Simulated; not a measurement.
TiAl:
```xyz
2
Lattice="2.7945 0.0000 0.0000 0.0000 2.7945 0.0000 0.0000 0.0000 4.0389" Properties=species:S:1:pos:R:3 pbc="T T T"
Ti     1.3973     1.3973     2.0194
Al     0.0000     0.0000     0.0000
```

Relaxed with PBEsol. Special points in fractions of this cell's reciprocal vectors: Γ (0.000, 0.000, 0.000); X (0.000, 0.500, 0.000); M (0.500, 0.500, 0.000); Z (0.000, 0.000, 0.500); R (0.000, 0.500, 0.500); A (0.500, 0.500, 0.500).

**Question.** List the band energies nearest the Fermi level at these points for plane-wave PAW PBEsol.

**Answer.** In eV from the Fermi level; about four levels below and three above (degenerate sets whole), none deeper than 8.9 eV; points with the same levels are listed once.

| k | below | above |
|---|---|---|
| Γ | -1.94 -0.88 -0.35 | 2.24 2.24 3.42 |
| X | -4.60 -4.54 -1.77 -0.27 | 1.78 2.62 4.53 |
| M | -0.42 -0.42 -0.24 -0.24 | 4.42 5.22 6.13 |
| Z | -7.64 -5.33 -0.70 | 0.63 1.88 1.88 |
| R | -4.98 -2.97 -1.22 -1.11 | 1.40 1.83 2.39 |
| A | -2.62 -2.31 -2.31 | 1.96 2.20 2.70 |

Space group P4/mmm (L1₀ or tetragonal B2). The cell was relaxed with PBEsol under the symmetry of its start. No spin polarisation was allowed.

Potentials: the earlier of the program's two PAW sets. The files were generated under PBE; for other functionals the program regenerates the frozen cores, and for LDA and PBEsol the local potential too.
